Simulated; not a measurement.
## MgO, first-principles data

MgO:
```xyz
8
Lattice="5.5660 0.0000 0.0000 0.0000 5.5660 0.0000 0.0000 0.0000 3.2931" Properties=species:S:1:pos:R:3 pbc="T T T"
Mg     1.7865     3.7794     0.0000
Mg     3.7794     1.7865     0.0000
Mg     4.5695     4.5695     1.6466
Mg     0.9964     0.9964     1.6466
O      1.7629     1.7629     0.0000
O      3.8030     3.8030     0.0000
O      1.0201     4.5459     1.6466
O      4.5459     1.0201     1.6466
```

Space group P4_2/mnm (No. 136); conventional cell a = b = 5.566 Å, c = 3.293 Å, α = β = γ = 90.00°.

Method: plane-wave PAW PBE. The cell and atoms are relaxed at this level. Other levels are named where they apply.

**Cell and energy**

| Quantity | Value |
|---|---|
| Volume per atom | 12.75 Å³ |
| Density | 2.62 g/cm³ |
| Formation energy from the elements (no fitted shifts) | -2.58 eV/atom |

**Electronic structure**

| Item | Value |
|---|---|
| Band gap | 3.38 eV (smallest direct gap 3.39 eV) |
| Valence-band maximum | on the M–Γ line, 84 % of the way from M |
| Conduction-band minimum | at Γ |
| Electron effective mass | 0.35 mₑ (isotropic) |

**Mechanics**

| Property | Result |
|---|---|
| Bulk modulus (Birch–Murnaghan fit) | 103 GPa |
| Pressure derivative B′ | 2.9 |

The start of the workflow was typed in or built on a structure type; neither database checked (COD, Materials Project) lists it. It is not the phase usual at ambient conditions (space group No. 225). The cell was relaxed with PBE under the symmetry of its start; whether a distortion lowers the energy is not shown. The references are the lowest solids computed at this level, not always the standard phases (solids in place of the gases).

Potentials: the earlier of the program's two PAW sets.
